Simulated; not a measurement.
With DFT-r²SCAN with PAW potentials, V₂SiB₂ in the hexagonal phase (P-6m2; V on 2h, Si on 1a, B on 1b, B on 1f) relaxes to a = 2.975 Å, c = 6.568 Å. Si has 6 nearest neighbours from 2.51 Å (trigonal prismatic). Its formation energy from the elements is -0.67 eV/atom, with no fitted shifts.

Electronic character: metallic (no gap). The magnetic state found is non-magnetic (starting moments vanished).

An equation-of-state fit gives a bulk modulus of 229 GPa. Bader charges are V +1.09, Si -0.74, B -0.72 to -0.71 e.

The start of the workflow was typed in or built on a structure type; neither database checked (COD, Materials Project) lists it. Its standing as an ambient phase is unchecked. The cell was relaxed with r²SCAN under the symmetry of its start; whether a distortion lowers the energy is not shown. The workflow began spin-polarised and lost its moments. The references are the lowest solids computed at this level, not always the standard phases.

Potentials: the earlier of the program's two PAW sets. The files were generated under PBE; for other functionals the program regenerates the frozen cores, and for LDA and PBEsol the local potential too.
